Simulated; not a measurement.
Input file for the program:

Input:
```yaml
crystal:
  lattice:
    - [0.0, 7.372220982, 7.372220982]
    - [7.372220982, 0.0, 7.372220982]
    - [7.372220982, 7.372220982, 0.0]
  atoms:
    - { symbol: Si, position: [0.5, 0.5, 0.5] }
    - { symbol: Si, position: [0.75, 0.75, 0.75] }
    - { symbol: Si, position: [0.3896777252, 0.3896777252, 0.3896777252] }
    - { symbol: Si, position: [0.4190331755, 0.8603222748, 0.8603222748] }
    - { symbol: Si, position: [0.3896777252, 0.3896777252, 0.8309668245] }
    - { symbol: Si, position: [0.8603222748, 0.4190331755, 0.8603222748] }
    - { symbol: Si, position: [0.8309668245, 0.3896777252, 0.3896777252] }
    - { symbol: Si, position: [0.8603222748, 0.8603222748, 0.8603222748] }
    - { symbol: Si, position: [0.3896777252, 0.8309668245, 0.3896777252] }
    - { symbol: Si, position: [0.8603222748, 0.8603222748, 0.4190331755] }
    - { symbol: Si, position: [0.3644458075, 0.7528873283, 0.7528873283] }
    - { symbol: Si, position: [0.1202204641, 0.4971126717, 0.8855541925] }
    - { symbol: Si, position: [0.7528873283, 0.3644458075, 0.1297795359] }
    - { symbol: Si, position: [0.4971126717, 0.1202204641, 0.4971126717] }
    - { symbol: Si, position: [0.1297795359, 0.7528873283, 0.7528873283] }
    - { symbol: Si, position: [0.4971126717, 0.8855541925, 0.4971126717] }
    - { symbol: Si, position: [0.7528873283, 0.1297795359, 0.3644458075] }
    - { symbol: Si, position: [0.8855541925, 0.4971126717, 0.1202204641] }
    - { symbol: Si, position: [0.7528873283, 0.3644458075, 0.7528873283] }
    - { symbol: Si, position: [0.8855541925, 0.1202204641, 0.4971126717] }
    - { symbol: Si, position: [0.1297795359, 0.7528873283, 0.3644458075] }
    - { symbol: Si, position: [0.4971126717, 0.4971126717, 0.1202204641] }
    - { symbol: Si, position: [0.7528873283, 0.1297795359, 0.7528873283] }
    - { symbol: Si, position: [0.4971126717, 0.4971126717, 0.8855541925] }
    - { symbol: Si, position: [0.3644458075, 0.7528873283, 0.1297795359] }
    - { symbol: Si, position: [0.1202204641, 0.8855541925, 0.4971126717] }
    - { symbol: Si, position: [0.7528873283, 0.7528873283, 0.3644458075] }
    - { symbol: Si, position: [0.4971126717, 0.8855541925, 0.1202204641] }
    - { symbol: Si, position: [0.3644458075, 0.1297795359, 0.7528873283] }
    - { symbol: Si, position: [0.1202204641, 0.4971126717, 0.4971126717] }
    - { symbol: Si, position: [0.7528873283, 0.7528873283, 0.1297795359] }
    - { symbol: Si, position: [0.8855541925, 0.4971126717, 0.4971126717] }
    - { symbol: Si, position: [0.1297795359, 0.3644458075, 0.7528873283] }
    - { symbol: Si, position: [0.4971126717, 0.1202204641, 0.8855541925] }
kpoints:
  mp_grid: { grid: [4, 4, 4] }
  band_path:
    path:
      - [[0.0, 0.0, 0.0], [0.5, 0.0, 0.5], [0.625, 0.25, 0.625]]  # Γ-X-U
      - [[0.375, 0.375, 0.75], [0.0, 0.0, 0.0], [0.5, 0.5, 0.5], [0.5, 0.25, 0.75], [0.5, 0.0, 0.5]]  # K-Γ-L-W-X
      - [VBM, CBM]
    npoints: 10
basis: { xc_grid: 2 }
hamiltonian:
  xc: pbe
  pseudopotentials: { kind: paw }
scf:
  n_extra_bands: 40
  convergence: { dr2_threshold: 0.0000000001 }
  occupations: { method: fixed }
checkpoint: { write: static.run }
output:
  forces: true
  stress: true
  eigenvalues: true
  cutoff_correction: 700 eV
  dos:
    e_range: [-15.0, 12.0]
    de: 0.05
    nscf_kmesh: { grid: [5, 5, 5] }
    projected: { site_lists: { cell: [Si] } }
```

Output (shortened):

```
Pseudopotential: Si, paw, valence charge 4
Functional definition: PBE
Crystal: 34 atoms, lattice volume = 801.355 Å³
Basis set: ecut = 420 eV, 15593 PW (Γ), exchange–correlation on 144×144×144 points (8 copies of the dense FFT grid, shifted against one another)
Bands: 108, of which v1, the nominal top of the filled ones, is band 68 counted from 1 (67 counted from 0)
Symmetry: 48 space group operations
Space group: Fd-3m (ITA 227), of the structure as read, at distance tolerance 9.3e-5 Å
k-points: 8 of 64
SCF iter   1: F=—  HF=-21606.050800 eV  |F-HF|=—  |Δ(HF+E_count)|=         —  Δρ=3.01e-3  dr2=1.59e-1  ethr=1.77e-3  ⟨swp⟩=5.9  Hψ=3656  notcnv=0  defer=301
preconditioner: auto → Resta (q_TF=auto, 2.030 Å⁻¹)
SCF iter   2: F=—  HF=-21606.026688 eV  |F-HF|=—  |Δ(HF+E_count)|=   2.41e-2  Δρ=1.66e-3  dr2=4.70e-2  ethr=1.17e-4  ⟨swp⟩=1.9  Hψ=1073  notcnv=0  defer=302
SCF iter   3: F=—  HF=-21606.027408 eV  |F-HF|=—  |Δ(HF+E_count)|=   7.20e-4  Δρ=4.55e-4  dr2=4.18e-3  ethr=3.46e-5  ⟨swp⟩=2.9  Hψ=1104  notcnv=0  defer=304
SCF iter   4: F=—  HF=-21606.028998 eV  |F-HF|=—  |Δ(HF+E_count)|=   1.59e-3  Δρ=1.62e-4  dr2=1.33e-3  ethr=3.08e-6  ⟨swp⟩=2.0  Hψ=966  notcnv=0  defer=304
SCF iter   5: F=—  HF=-21606.029474 eV  |F-HF|=—  |Δ(HF+E_count)|=   4.76e-4  Δρ=6.08e-5  dr2=7.60e-5  ethr=9.76e-7  ⟨swp⟩=2.0  Hψ=920  notcnv=0  defer=301
SCF iter   6: F=—  HF=-21606.029819 eV  |F-HF|=—  |Δ(HF+E_count)|=   3.45e-4  Δρ=1.99e-5  dr2=6.53e-6  ethr=5.59e-8  ⟨swp⟩=2.1  Hψ=1093  notcnv=0  defer=292
SCF iter   7: F=—  HF=-21606.029698 eV  |F-HF|=—  |Δ(HF+E_count)|=   1.21e-4  Δρ=5.57e-6  dr2=5.06e-7  ethr=4.80e-9  ⟨swp⟩=2.0  Hψ=1146  notcnv=0  defer=274
SCF iter   8: F=—  HF=-21606.029698 eV  |F-HF|=—  |Δ(HF+E_count)|=   5.51e-7  Δρ=1.32e-6  dr2=2.28e-8  ethr=3.72e-10  ⟨swp⟩=2.0  Hψ=1097  notcnv=0  defer=274
SCF iter  11: F=-21606.029699 eV  HF=-21606.029699 eV  |F-HF|=7.28e-12  |Δ(HF+E_count)|=  1.49e-10  Δρ=1.88e-8  dr2=7.40e-12  ethr=1.00e-12  ⟨swp⟩=17.6  Hψ=6604  notcnv=0
SCF 1 converged in 11 iterations: F = -21606.029699 eV  dr2 = 7.40e-12
NSCF: frozen V_eff on 16 k-points
NSCF: frozen V_eff on 16 k-points
NSCF: frozen V_eff on 16 k-points
NSCF: frozen V_eff on 16 k-points
NSCF: frozen V_eff on 3 k-points
NSCF: frozen V_eff on 8 k-points
NSCF: frozen V_eff on 7 k-points
NSCF: frozen V_eff on 10 k-points
NSCF: frozen V_eff on 2 k-points
NSCF: frozen V_eff on 5 k-points
NSCF: frozen V_eff on 2 k-points
NSCF: frozen V_eff on 73 k-points
NSCF: frozen V_eff on 10 k-points
SCF converged after 11 iterations
Free energy (F): -21606.029699 eV
Harris-Foulkes:  -21606.029699 eV  (|F-HF|=7.28e-12)
Internal energy: -21606.029699 eV  (E = F + TS)
E sigma→0 (E₀):  -21606.029699 eV
Estimated correction to a cutoff of 700 eV: -0.008003 eV
Fermi energy:    4.399981 eV
--- Per-component energies (eV) ---
  E_band       = -39.024114
  E_kinetic    = 1354.467020
  E_local      = -2219.951347  (includes V_loc(G=0)·N_el)
  E_nonlocal   = 878.907763
  E_hartree    = 802.320356
  E_xc         = -1867.515167
  E_vxc        = -1576.950013  (∫ρ·V_xc dr)
  E_paw        = -17430.199732  (= ΣΔE_a)
  E_vpaw       = -80.138447  (= ΣTr[D̂ρ^β])
  E_aug_tail   = 0.000216  (compensation charges beyond the density's cutoff)
  E_ewald      = -3124.058807
  E_smearing   =  0.000000  (= −TS)
  E_closure    = 0.000000  (closes the sum)
  Σ components = -21606.029699   (vs F -21606.029699, Δ=0.00e0)
  [band-id]    e_kinetic+e_local+e_nonlocal+2·e_hartree+e_vxc+e_vpaw+e_augmentation_tail = -39.024095   (vs E_band -39.024114, Δ=1.85e-5)
--- Forces (eV/Å), atoms counted from 1 ---
  atom   1  Si     0.00000000     0.00000000     0.00000000
  atom   2  Si     0.00000000     0.00000000     0.00000000
  atom   3  Si     0.00565303     0.00565303     0.00565303
  atom   4  Si    -0.00565303     0.00565303     0.00565303
  atom   5  Si    -0.00565303    -0.00565303     0.00565303
  atom   6  Si     0.00565303    -0.00565303     0.00565303
  atom   7  Si     0.00565303    -0.00565303    -0.00565303
  atom   8  Si    -0.00565303    -0.00565303    -0.00565303
  atom   9  Si    -0.00565303     0.00565303    -0.00565303
  atom  10  Si     0.00565303     0.00565303    -0.00565303
  atom  11  Si    -0.00193615    -0.00524046    -0.00524046
  atom  12  Si     0.00524046    -0.00193615    -0.00524046
  atom  13  Si     0.00193615     0.00524046    -0.00524046
  atom  14  Si    -0.00524046     0.00193615    -0.00524046
  atom  15  Si    -0.00193615     0.00524046     0.00524046
  atom  16  Si     0.00524046     0.00193615     0.00524046
  atom  17  Si     0.00193615    -0.00524046     0.00524046
  atom  18  Si    -0.00524046    -0.00193615     0.00524046
  atom  19  Si    -0.00524046    -0.00193615    -0.00524046
  atom  20  Si    -0.00524046     0.00524046    -0.00193615
  atom  21  Si    -0.00524046     0.00193615     0.00524046
  atom  22  Si    -0.00524046    -0.00524046     0.00193615
  atom  23  Si     0.00524046    -0.00193615     0.00524046
  atom  24  Si     0.00524046     0.00524046     0.00193615
  atom  25  Si     0.00524046     0.00193615    -0.00524046
  atom  26  Si     0.00524046    -0.00524046    -0.00193615
  atom  27  Si    -0.00524046    -0.00524046    -0.00193615
  atom  28  Si    -0.00193615    -0.00524046     0.00524046
  atom  29  Si     0.00524046    -0.00524046     0.00193615
  atom  30  Si     0.00193615    -0.00524046    -0.00524046
  atom  31  Si     0.00524046     0.00524046    -0.00193615
  atom  32  Si     0.00193615     0.00524046     0.00524046
  atom  33  Si    -0.00524046     0.00524046     0.00193615
  atom  34  Si    -0.00193615     0.00524046    -0.00524046
  max |Σ_I F_I| component: 2.78e-17 eV/Å
--- Stress (GPa, compression-positive) ---
       -0.001371       0.000000       0.000000
        0.000000      -0.001371       0.000000
        0.000000       0.000000      -0.001371
  P = ⅓ Tr σ = -0.0014 GPa (-0.014 kbar)
--- Band table (eV; the first three rows and the last of 8) ---
  k-point 0: bands = ["-7.2486", "-6.0041", "-6.0041", "-6.0041", "-5.5873", "-5.5873", "-5.5873", "-5.3879", "-5.3879", "-4.7623", "-4.5252", "-4.5252", "-4.5252", "-3.4160", "-3.4160", "-3.4160", "-2.8795", "-2.8795", "-2.7278", "-2.3105", "-1.5951", …
  k-point 1: bands = ["-7.1537", "-6.3576", "-6.0333", "-6.0333", "-5.7146", "-5.7146", "-5.4840", "-5.1684", "-5.1684", "-4.6301", "-4.3727", "-4.3727", "-4.2749", "-3.7479", "-3.7479", "-3.4021", "-2.8152", "-2.6603", "-2.6603", "-2.2748", "-2.2748", …
  k-point 2: bands = ["-6.9634", "-6.7037", "-6.0485", "-6.0485", "-5.8118", "-5.8118", "-5.4474", "-4.7258", "-4.7258", "-4.6867", "-4.6867", "-4.6440", "-3.6674", "-3.4831", "-3.4831", "-3.3878", "-3.2149", "-3.2149", "-3.1837", "-2.2205", "-2.2205", …
  k-point 7: bands = ["-6.7170", "-6.7170", "-6.4291", "-6.4291", "-5.4605", "-5.4605", "-5.3868", "-5.3868", "-4.4456", "-4.4456", "-4.4186", "-4.4186", "-3.8831", "-3.8831", "-3.4411", "-3.4411", "-3.2630", "-3.2630", "-2.6986", "-2.6986", "-2.2050", …
```

Cost: very roughly 9 core-minutes on shared cores.

The first step of the workflow began from a Materials Project structure, measured or hypothetical. Its sites differ from those of the usual phase in this space group: another stacking or structure type. The cell was relaxed with PBE under the symmetry of its start; its stability against distortions is not shown here.

Potentials: the later of the program's two PAW sets.

The program is a plane-wave DFT code.
